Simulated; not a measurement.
V₂CdO₆:
```xyz
9
Lattice="5.0383 1.7860 0.0000 -5.0383 1.7860 0.0000 -1.4257 0.0000 6.9605" Properties=species:S:1:pos:R:3 pbc="T T T"
V     -2.8547     1.7860     1.2308
V      1.4289     1.7860     5.7297
Cd    -0.7129     0.0000     3.4803
O     -4.4112     1.7860     1.7151
O      2.9855     1.7860     5.2454
O     -3.8845     1.7860     6.2329
O      2.4588     1.7860     0.7276
O     -1.8561     1.7860     2.5879
O      0.4304     1.7860     4.3726
```

Relaxed with PBEsol.

### Question
Map the electron localisation function on the plane through (0.242, 0.758, 0.177) spanned by u = [0, 0, 1] and v = [1, -1, 0] in lattice vectors, from plane-wave PAW PBEsol.

### Answer
x is the fraction of u, y of v (the angle between them is 102°; rows are the nearest grid lines); atoms in the plane: V at (0.00, 0.00), V at (0.65, 0.52), Cd at (0.32, 0.76), O at (0.07, 0.86), O at (0.58, 0.66), O at (0.72, 1.00), O at (0.93, 0.52), O at (0.20, 0.13), O at (0.45, 0.39).
```
|#%%#:....          .=*%@#=:+%@#:-#%##|
|#+-:-==-.           :*%@@@@@@#-.:*%%#|
|--+#%%#*=.          .=*%@@@%#+. .:---|
|%#+=#%@#-. .....      .:----.   .-+%%|
|@%##@@#:.:==++=-:.             .=#%@@|
|%@%%*:.:=+#@@%*+-. .:-=+=-.     :+#%%|
|**+=:..-=*%@@%*+-..-*%%%#*=:     :=+*|
|      .:=+++++-:.=%@%%%@@%#+:        |
|.      ...::...:*%@#=-*%%#+:    .:::.|
|%*=.          .-*%%%%#+-::..  -*%%%%%|
|@%*-           :=+*+=--+*#*-..*%@@@@@|
|%%#=:           .. .+%%##%%=.+@@*--*%|
|%#+:       .-+*#%#=:=*#%%%+.:#@@%%%@%|
|-.        :+#@@@##%%*:...   :+*#%##+-|
|          -*%@@#--#%%+:.    .-=++=-. |
|          :*%@@%%%@@%*=.             |
|           .-+*###*+-:               |
|     .:::..                          |
|   :-+***+=:.                        |
|.-+#%@@@@@@%*-.                     .|
|.:+%@%=:+%@@#=.          .--=-:.    .|
|+=:-*%%@@@%#=.       .-+#%%@%%*-. :=+|
|%#*--+%%%%*=:       .-*%@@@@@@#-.:*%%|
|#%%#:....          .=*%@#=:+%@#:-#%##|
```
Scale: ten equal steps from 0.001 (start of ' ') to 0.898 (end of '@'), in the order ' .:-=+*#%@'; x runs from 0.000 to 1.00, y from 0.000 (bottom) to 1.00 (top).

The density is the valence pseudo-density with augmentation charge, so density and ELF within about 1 Å of a nucleus are not all-electron values.

Space group C2/m. The first step of the workflow began from a Materials Project structure, measured or hypothetical; the Crystallography Open Database files this formula in space group No. 12, but the cells were not matched. Its standing as an ambient phase is unchecked. The cell was relaxed with PBEsol under the symmetry of its start; its stability against distortions is not shown here. The run is not spin-polarised. No Hubbard U is applied.

Potentials: the later of the program's two PAW sets.
